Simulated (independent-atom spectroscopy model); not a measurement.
## Electron backscattering and penetration of Tb₃Ge₅

Material: Tb₃Ge₅, density 8.114 g/cm³ (from a DFT-relaxed cell). Monte Carlo simulation with 6000 electron tracks, free-atom Dirac elastic cross sections and the Joy-Luo stopping power; no straggling, secondaries or channelling.

Input settings:

```yaml
task: "sem"
elements: ["Tb", "Ge"]
counts: [3, 5]
density: 8.114   # g/cm^3
beam_energy: [10, 15, 30]   # keV
tilt: 70   # deg
```

Beam tilt 70° from the normal.

```tsv
beam (keV)	backscatter coefficient	mean exit energy / beam energy	depth holding 99 % of tracks (nm)	median deposition depth (nm)	radius holding 90 % of exits (nm)
10	0.64	0.83	350	84	190
15	0.65	0.84	660	160	370
30	0.66	0.85	2000	510	1100
```

Run: 0.85 s of CPU time on 1 thread of Intel(R) Xeon(R) Processor @ 2.60GHz (shared host), peak memory 0.87 GiB.
